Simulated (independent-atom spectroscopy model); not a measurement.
Calculated for a thin film: kinematic factor at the mean atomic weight, Rutherford cross section in the laboratory frame with L'Ecuyer screening, area = atoms × cross section. Energy loss, isotope splitting and nuclear resonances are left out, resolution is ideal, and atoms about as light as the ion give no peak. Conditions: 0.3 MeV ¹H ions, scattering angle 170°.

Question: Which composition gives this spectrum?

| energy (keV) | relative intensity |
| --- | --- |
| 207.0 | 1.2 |
| 286.6 | 35.8 |
| 288.6 | 100.0 |

In this model the signal per atom, relative to the largest, is 0.0124 for the peak at 207.0, 0.717 for the peak at 286.6, 1.00 for the peak at 288.6.

A. Sr₃B₆Rh₈
B. Sr₅B₁₀Rh₁₄
C. Sr₂B₂Rh
D. SrB₂Rh₂

Answer: D. Assignments: 207.0 B, 286.6 Sr, 288.6 Rh. Intensity over signal per atom gives B 1.2/0.0124 ≈ 100, Sr 35.8/0.717 ≈ 50, Rh 100.0/1.00 ≈ 100, in the ratio 2 : 1 : 2.
